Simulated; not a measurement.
Formation energies at 0 K from DFT-PBE with PAW potentials, against the elements in the same set-up, with no fitted corrections:

```tsv
phase	ΔH_f (eV/atom)
Y3Ge, Fm-3m (Ge on 4a, Y on 4b, Y on 8c)	-0.092
YGe, Cmcm (Ge on 4c, Y on 4c)	-0.906
Y2Ge, P4/nmm (Y on 2a, Y on 2c, Ge on 2c)	-0.643
Y5Ge4, Pnma (Pearson symbol oP36)	-0.897
```

Task: Is Y5Ge4, Pnma (Pearson symbol oP36) stable against these phases and the elements?

Result: The lowest competing mixture is 0.67 YGe + 0.33 Y2Ge (fractions of atoms) at -0.819 eV/atom, so it lies 78 meV/atom below it and is stable within this set. The full set behind this holds at least three quarters of the ordered compounds of these elements in the selection from the Crystallography Open Database that was checked; others could change the result.

Constructed cells (a structure type filled with these elements, in neither database checked): Y3Ge, Fm-3m (Ge on 4a, Y on 4b, Y on 8c); Y2Ge, P4/nmm (Y on 2a, Y on 2c, Ge on 2c). Built on a structure type that need not be the filed one of that space group: YGe, Cmcm (Ge on 4c, Y on 4c). Standing as an ambient phase not checked: Y5Ge4, Pnma (Pearson symbol oP36); YGe, Cmcm (Ge on 4c, Y on 4c). All cells were relaxed under the symmetry of their starts (and spin orders); stability against distortions was not tested throughout. Rows with no word on spin ran without spin polarisation. Spin–orbit coupling is left out wherever it is not named.

Potentials: the later of the program's two PAW sets.

Formation energies count from the lowest solids of the elements computed at the same level, not from gases.
